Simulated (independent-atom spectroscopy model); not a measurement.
## KCoF₃: microprobe k-ratios

Material: KCoF₃, density 3.816 g/cm³ (from a cell in the Crystallography Open Database). k-ratios are calculated against notional pure-element standards by Monte Carlo with 8000 tracks; absorption is included, secondary fluorescence is not, and H to Be give no line. Absorption of lines under 1 keV comes from tables that are poor there, so their k-ratios are uncertain by tens of per cent; lines near an edge of the matrix are ill-defined too.

Input settings:

```yaml
task: "epma"
elements: ["K", "Co", "F"]
counts: [1, 1, 3]
density: 3.816   # g/cm^3
beam_energy: 15.0   # keV
take_off_angle: 40   # deg
```

Beam 15 keV at normal incidence, take-off angle 40°.

| line | mass share (%) | k-ratio | k / mass fraction | escaping fraction | mean depth (nm) |
| --- | --- | --- | --- | --- | --- |
| K Kα | 25.2 | 0.245 | 0.97 | 0.93 | 430 |
| Co Kα | 38.0 | 0.342 | 0.90 | 0.98 | 330 |
| F Kα | 36.8 | 0.208 | 0.57 | 0.39 | 510 |

Run: 0.49 s of CPU time on 1 thread of Intel(R) Xeon(R) Processor @ 2.60GHz (shared host), peak memory 0.87 GiB. The time includes the standards where they had not yet been cached.
